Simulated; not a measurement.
Total density of states per atom from PBEsol in a plane-wave PAW code, in 0.25 eV bins, energy from the valence-band maximum:

```
E (eV) | states/eV/atom
    -4.81 |  0.00
    -4.56 | ############# 0.52
    -4.31 | ##################### 0.82
    -4.06 | ############################## 1.19
    -3.81 | #################### 0.77
    -3.56 | ########################## 1.02
    -3.31 | ###################### 0.87
    -3.06 | ################# 0.67
    -2.81 | ###################### 0.87
    -2.56 | ################## 0.70
    -2.31 | ##################### 0.82
    -2.06 | ###################### 0.87
    -1.81 | ###################### 0.87
    -1.56 | ##################### 0.83
    -1.31 | ########################## 1.02
    -1.06 | ######################## 0.94
    -0.81 | ####################### 0.90
    -0.56 | ######################## 0.94
    -0.31 | ################### 0.73
    -0.06 | ################ 0.62
     0.19 |  0.00
     0.44 |  0.00
     0.69 |  0.00
     0.94 |  0.00
     1.19 |  0.00
     1.44 |  0.00
     1.69 |  0.00
     1.94 |  0.00
     2.19 |  0.00
     2.44 |  0.00
     2.69 |  0.00
     2.94 | ##### 0.18
     3.19 | ######################## 0.97
     3.44 | ########################### 1.07
     3.69 | ########################## 1.05
     3.94 | ################ 0.64
     4.19 | ################ 0.63
     4.44 | ########################### 1.05
     4.69 | ########################### 1.08
     4.94 | ########################## 1.02
     5.19 | ######## 0.31
     5.44 | ######### 0.35
     5.69 | ############### 0.59
     5.94 | ########### 0.45
     6.19 | ############# 0.51
     6.44 | ############## 0.57
     6.69 | ############ 0.48
     6.94 | ############ 0.48
     7.19 | ################ 0.65
     7.44 | ############# 0.52
     7.69 | ############### 0.59
```

Q: Which of these materials gives this?
A. TiO2, C2/m (Pearson symbol mS24)
B. BaTiO3, cubic perovskite
C. TiSnO, P4/nmm (Ti on 2c, Sn on 2a, O on 2c)
D. BaTiO3, Amm2 (Ba on 2a, Ti on 2b, O on 4e, O on 2a)

A: A, TiO2, C2/m (Pearson symbol mS24). Top 1 eV of the valence band: O 2p 92 %, Ti 3d 6 %. Bottom 1 eV of the conduction band: Ti 3d 89 %, O 2p 9 %. Projections are on Löwdin-orthogonalised atomic valence shells; empty p or d shells of many metals are not among them.

The workflow started from a Materials Project entry (that database holds measured and hypothetical structures alike); the Crystallography Open Database copy checked does not list it. It is not the phase usual at ambient conditions (space group No. 61, 136, 141). The PBEsol relaxation kept the symmetry of its start; its stability against distortions is not shown here. No spin polarisation was allowed.

Potentials: the earlier of the program's two PAW sets. The files were generated under PBE; for other functionals the program regenerates the frozen cores, and for LDA and PBEsol the local potential too.
